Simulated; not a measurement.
**Mg on a Cd site in CdTe**

All numbers are calculated (PBE, no spin polarisation, no spin-orbit coupling; PAW set soft_2, 420 eV, k-mesh 2×2×2 shifted by half a step), not measured.

The relaxed host crystal (Kohn–Sham gap 0.58 eV):

```xyz
2
Lattice="0.0000 3.3100 3.3100 3.3100 0.0000 3.3100 3.3100 3.3100 0.0000" Properties=species:S:1:pos:R:3 pbc="T T T"
Cd    0.0000    0.0000    0.0000
Te    1.6550    1.6550    1.6550
```

Supercell of 32 atoms, rows of the matrix [[-1,-1,3],[-1,-1,-1],[3,-1,-1]] times the cell vectors; Mg on a Cd site at (0.000, 0.000, 0.000) in fractions of the cell above. Atoms are relaxed at the host's cell.

Distances from the Mg atom (Å), by shell of the perfect crystal:

| shell | perfect crystal | relaxed, charge 0 |
| --- | --- | --- |
| 4 Te | 2.87 | 2.83 |

| charge | gap of the cell on the mesh (eV) | carriers |
| --- | --- | --- |
| 0 | 2.20 | none in the bands |

On this mesh the host's own supercell has a gap of 2.17 eV.

Formation energy of the neutral defect: -0.82 eV, taking atoms from and to the elements' standard states (no corrections for gases), so it belongs to those chemical potentials alone.

A negative value doesn't mean that the atoms enter by themselves: with the elements as reservoirs, compounds of them would form first.

Caveats: semilocal functionals make gaps too small, which shifts levels too; small supercell, so energies and levels can be off by tenths of an eV; the atoms kept the symmetry of the start, so a distorted state could lie lower.

Cost: 4 of the runs behind this (inputs of 2 to 32 atoms) needed 1.4 to 56 s of wall time each, on 8 threads of Arm Neoverse V2. For example: PBE cell relaxation (2 atoms), 1.7 s; PBE single point (32 atoms), 14 s; PBE relaxation (32 atoms), 56 s. Each time covers all that its run computed. The machines were shared with other jobs. The program was a development build.
